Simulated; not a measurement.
BAs in space group Pnma (No. 62; B on 4c, As on 4c) at seven volumes, LDA in a plane-wave PAW code, shape and atoms relaxed at each. One row is withheld.

| V (Å³/atom) | P (GPa) | gap on the k-mesh (eV) |
|---|---|---|
| 14.114 | 11.92 | 0.43 |
| 14.579 | 7.78 | 0.39 |
| 15.045 | 3.65 | 0.39 |
| 15.510 | 0.00 | 0.40 |
| 15.975 | -3.17 | 0.41 |
| 16.440 | ? | ? |
| 16.906 | -8.26 | 0.44 |

Q: Fit the shown pressures and predict the withheld one.

A: P = (3/2)B₀(x^(7/2) − x^(5/2))[1 + (3/4)(B′ − 4)(x − 1)] with x = (V₀/V)^(2/3). Least squares on the six rows gives V₀ = 15.522 Å³/atom, B₀ = 111 GPa, B′ = 2.90. At V = 16.440, x = 0.9624 and P = -5.86 GPa. The run itself gave -5.91 GPa.

Q: Do the same for the gap.

A: A parabola in y = ln(V/V₀) gives E_g = 0.39 + (0.2)y + (5)y² eV; at y = 0.0575 that is 0.42 eV. The run gave 0.42 eV.

The start of the workflow was typed in or built on a structure type; neither database checked (COD, Materials Project) lists it. It is not the phase usual at ambient conditions (space group No. 216). The LDA relaxation kept the symmetry of its start; of distortions, only those at the zone centre were tested. The volume moved by 23 % from the start of the relaxation. Its formation energy is positive at this level, so the cell may be metastable or incomplete. Spin–orbit coupling is left out wherever it is not named.

Potentials: the earlier of the program's two PAW sets. The files were generated under PBE; for other functionals the program regenerates the frozen cores, and for LDA and PBEsol the local potential too.
